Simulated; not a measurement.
A starting guess for CaO:

```xyz
2
Lattice="2.8470 0.0000 0.0000 0.0000 2.8470 0.0000 0.0000 0.0000 2.8470" Properties=species:S:1:pos:R:3 pbc="T T T"
Ca     0.0000     0.0000     0.0000
O      1.4235     1.4235     1.4235
```

Task: What pressure does the unnamed program at the PBEsol level (PAW) find here?

Result: 5.6 GPa.

Task: Cell and atoms are relaxed under the start's symmetry. What changes?

Result: The volume grows by 4.4 % and the energy changes by -9 meV/atom; space group Pm-3m. Structure at the end of this first relaxation, on an 8×8×8 k-mesh:
```xyz
2
Lattice="2.8879 0.0000 0.0000 0.0000 2.8879 0.0000 0.0000 0.0000 2.8879" Properties=species:S:1:pos:R:3 pbc="T T T"
Ca     0.0000     0.0000     0.0000
O      1.4440     1.4440     1.4440
```

This is a known high-pressure phase of the composition, computed here at zero pressure and temperature. The PBEsol relaxation kept the symmetry of its start. At this level the phase is dynamically unstable (imaginary phonons).

Potentials: the earlier of the program's two PAW sets. The files were generated under PBE; for other functionals the program regenerates the frozen cores, and for LDA and PBEsol the local potential too.
